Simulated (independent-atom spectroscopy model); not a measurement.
## SrYSi₄N₇: electron backscattering and penetration

Material: SrYSi₄N₇, density 4.084 g/cm³ (from a DFT-relaxed cell). Simulated by single-scattering Monte Carlo in a thick homogeneous target (6000 tracks per energy, so values carry statistical noise): Dirac partial-wave elastic cross sections of free atoms and continuous slowing down by the Joy-Luo formula, without straggling or secondary electrons. Tracks are followed down to 3 % of the beam energy or 100 eV, whichever is larger.

Input settings:

```yaml
task: "sem"
elements: ["Sr", "Y", "Si", "N"]
counts: [1, 1, 4, 7]
density: 4.084   # g/cm^3
beam_energy: [3, 15, 30]   # keV
tilt: 45   # deg
```

Beam tilt 45° from the normal.

```csv
beam (keV),backscatter coefficient,mean exit energy / beam energy,depth holding 99 % of tracks (nm),median deposition depth (nm),radius holding 90 % of exits (nm)
3,0.33,0.68,92,25,58
15,0.34,0.70,1300,370,820
30,0.34,0.70,4100,1200,2800
```

Run: 1.6 s of CPU time on 1 thread of Intel(R) Xeon(R) Processor @ 2.60GHz (shared host), peak memory 0.87 GiB.
